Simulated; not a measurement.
MgS:
```
CELL_PARAMETERS angstrom
      0.00000     2.59100     2.59100
      2.59100     0.00000     2.59100
      2.59100     2.59100     0.00000
ATOMIC_POSITIONS crystal
  Mg 0.00000 0.00000 0.00000
  S  0.50000 0.50000 0.50000
```

Relaxed with PBEsol.

Problem. Decompose the optical modes at the zone centre into irreducible representations, and say which are infrared and Raman allowed.

Solution. Point group m-3m: Γ_opt = T1u. Infrared: T1u. Raman: none.

Problem. Assign frequencies (DFPT, PBEsol in a plane-wave PAW code; without the LO–TO term).

Solution. T1u 243 cm⁻¹.

Space group Fm-3m (rock salt). The cell was relaxed with PBEsol under the symmetry of its start; phonons on a q-mesh show no instability.

Potentials: the later of the program's two PAW sets.
